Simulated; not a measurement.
# Zr2Si: computed property card

Zr2Si:
```xyz
6
Lattice="-3.3119 3.3119 2.6573 3.3119 -3.3119 2.6573 3.3119 3.3119 -2.6573" Properties=species:S:1:pos:R:3 pbc="T T T"
Zr     1.0470     4.3589     0.0000
Zr     2.2649    -1.0470     2.6573
Zr     2.2649     1.0470     0.0000
Zr     1.0470     2.2649     2.6573
Si     0.0000     0.0000     1.3286
Si     0.0000     0.0000     3.9859
```

Space group I4/mcm (No. 140); conventional cell a = b = 6.624 Å, c = 5.315 Å, α = β = γ = 90.00°.

Method: the unnamed program at the PBE level (PAW). The cell and atoms are relaxed at this level. Other levels are named where they apply.

### Cell and energy

- Volume per atom: 19.43 Å³
- Density: 6.00 g/cm³
- Formation energy from the elements (no fitted shifts): -0.79 eV/atom

### Electronic structure

* **Electronic character**: metallic (no gap)
* **Density of states at the Fermi level**: 0.50 states/eV per atom (mean over ±0.08 eV)

The workflow started from a Materials Project entry (that database holds measured and hypothetical structures alike); the Crystallography Open Database files this formula in space group No. 140, but the cells were not matched. Whether it is the stable phase at ambient conditions was not checked. The PBE relaxation kept the symmetry of its start; whether a distortion lowers the energy is not shown. No spin polarisation was allowed. The references are the lowest solids computed at this level, not always the standard phases. Spin–orbit coupling is left out wherever it is not named.

Potentials: the later of the program's two PAW sets.
